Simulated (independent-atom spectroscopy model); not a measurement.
Photoelectron survey of ScSi₂Cu₂

Material: ScSi₂Cu₂, density 5.23 g/cm³ (from a DFT-relaxed cell). Simulated without chemical shifts from Dirac-Slater cross sections, dipole angular factors and TPP-2M paths; analyser transmission is flat. The TPP-2M gap parameter is set to 0, which shortens the paths if the solid is an insulator. Listed are full shells bound by more than 14 eV, with kinetic energy above 150 eV and area above 1 % of the strongest (a doublet is listed only if both partners pass the cuts on binding and kinetic energy, and then whole if its stronger partner passes 1 %); Auger lines and the 2s levels of N, O and F are left out, and shallow levels are bands in real solids.

Conditions: photon energy 1253.6 eV, 90° between source and analyser.

| binding energy (eV) | assignment | relative intensity |
| --- | --- | --- |
| 28.3 | Sc 3p | 5.2 |
| 51.1 | Sc 3s | 3.2 |
| 75.1 | Cu 3p3/2 | 24.9 |
| 77.3 | Cu 3p1/2 | 12.8 |
| 99.2 | Si 2p3/2 | 8.5 |
| 99.8 | Si 2p1/2 | 4.3 |
| 122.5 | Cu 3s | 13.9 |
| 149.7 | Si 2s | 14.5 |
| 398.7 | Sc 2p3/2 | 26.1 |
| 403.6 | Sc 2p1/2 | 13.3 |
| 498.0 | Sc 2s | 15.9 |
| 932.7 | Cu 2p3/2 | 100.0 |
| 952.3 | Cu 2p1/2 | 49.1 |
| 1096.7 | Cu 2s | 21.6 |
